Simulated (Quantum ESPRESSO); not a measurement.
# Quadrupole interaction in Ca(BH4)2

```yaml
crystal:
  lattice:
    - [6.99263, 0.00000, 0.00000]
    - [0.00000, 6.99263, 0.00000]
    - [0.00000, 0.00000, 4.35050]
  atoms:
    - { symbol: Ca, position: [0.50000, 0.00000, 0.24711] }
    - { symbol: Ca, position: [0.00000, 0.50000, 0.75289] }
    - { symbol: B, position: [0.20006, 0.31487, 0.25281] }
    - { symbol: B, position: [0.31487, 0.79994, 0.74719] }
    - { symbol: B, position: [0.79994, 0.68513, 0.25281] }
    - { symbol: B, position: [0.68513, 0.20006, 0.74719] }
    - { symbol: H, position: [0.37446, 0.30242, 0.24003] }
    - { symbol: H, position: [0.30242, 0.62554, 0.75997] }
    - { symbol: H, position: [0.62554, 0.69758, 0.24003] }
    - { symbol: H, position: [0.69758, 0.37446, 0.75997] }
    - { symbol: H, position: [0.13801, 0.23830, 0.48510] }
    - { symbol: H, position: [0.23830, 0.86199, 0.51490] }
    - { symbol: H, position: [0.86199, 0.76170, 0.48510] }
    - { symbol: H, position: [0.76170, 0.13801, 0.51490] }
    - { symbol: H, position: [0.17082, 0.48840, 0.25456] }
    - { symbol: H, position: [0.48840, 0.82918, 0.74544] }
    - { symbol: H, position: [0.82918, 0.51160, 0.25456] }
    - { symbol: H, position: [0.51160, 0.17082, 0.74544] }
    - { symbol: H, position: [0.12506, 0.23763, 0.03106] }
    - { symbol: H, position: [0.23763, 0.87494, 0.96894] }
    - { symbol: H, position: [0.87494, 0.76237, 0.03106] }
    - { symbol: H, position: [0.76237, 0.12506, 0.96894] }
```
Geometry: a computed entry of the Materials Project; it was not checked against measured cells. It is Ca(BH4)2 in P-4; whether this form has been observed was not checked. Stability against distortions was not tested.

Computed: field gradients by the PAW reconstruction of the field gradient on a scalar-relativistic PBE ground state (a modified build of Quantum ESPRESSO, JTH datasets), 30 Ha, k-mesh 3×3×5 through Γ.

```tsv
site	site symmetry	Vzz (a.u.)	η_Q	∣C_Q∣ (MHz)
Ca (atoms 1, 2)	2	0.135	0.06	1.29 (⁴³Ca)
B (atoms 3, 4, 5, 6)	1	0.024	0.30	0.23 (¹¹B)
H1 (atoms 7, 8, 9, 10)	1	0.188	0.11	0.13 (²H)
H2 (atoms 11, 12, 13, 14)	1	0.179	0.14	0.12 (²H)
H3 (atoms 15, 16, 17, 18)	1	0.170	0.15	0.11 (²H)
H4 (atoms 19, 20, 21, 22)	1	0.179	0.14	0.12 (²H)
```

Quadrupole moments taken as inputs (sizes, barn, from the tables of PySCF and pymatgen): ⁴³Ca 0.0408, ¹¹B 0.0406, ²H 0.00286.

Principal values are ordered |Vxx| ≤ |Vyy| ≤ |Vzz|, η = (Vxx − Vyy)/Vzz, and C_Q = eQVzz/h is given by its size. Cores are frozen. Against all-electron runs on small test molecules, this scheme's |Vzz| missed by +19 % on B, −3 to +1 % on H. Ca had no test against all-electron runs.
